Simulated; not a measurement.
Input:

MoN:
```cif
data_MoN
_chemical_formula_sum 'Mo1 N1'
_space_group_name_H-M_alt 'P-6m2'
_space_group_IT_number 187
_space_group_name_Hall 'P -6 2'
_cell_length_a 2.84395
_cell_length_b 2.84395
_cell_length_c 2.82594
_cell_angle_alpha 90.000
_cell_angle_beta 90.000
_cell_angle_gamma 120.000
loop_
_atom_site_label
_atom_site_type_symbol
_atom_site_symmetry_multiplicity
_atom_site_Wyckoff_symbol
_atom_site_fract_x
_atom_site_fract_y
_atom_site_fract_z
_atom_site_occupancy
Mo1 Mo 1 a 0.00000 0.00000 0.00000 1
N1 N 1 f 0.66667 0.33333 0.50000 1
```

This is the PBEsol-relaxed structure.

**Question.** All from plane-wave PAW PBEsol, unless another level is named. Estimate the electronic character.

**Answer.** metallic (no gap).

**Question.** Predict the formation energy from the elements (no fitted shifts).

**Answer.** -0.50 eV/atom.

**Question.** Next, the density of states at the Fermi level?

**Answer.** 0.54 states/eV per atom (mean over ±0.08 eV).

**Question.** What about the gap with spin–orbit coupling?

**Answer.** none (metallic).

The workflow started from a Materials Project entry (that database holds measured and hypothetical structures alike); the Crystallography Open Database copy checked does not list it. COD files the formula under space group No. 186, so this cell is another polymorph or a model. Its standing as an ambient phase is unchecked. The cell was relaxed with PBEsol under the symmetry of its start; whether a distortion lowers the energy is not shown. The run is not spin-polarised. With an odd number of electrons in the cell and no spin polarisation, the count alone makes it a metal. The references are the lowest solids computed at this level, not always the standard phases (solids in place of the gases). Spin–orbit coupling is left out wherever it is not named.

Potentials: the later of the program's two PAW sets.
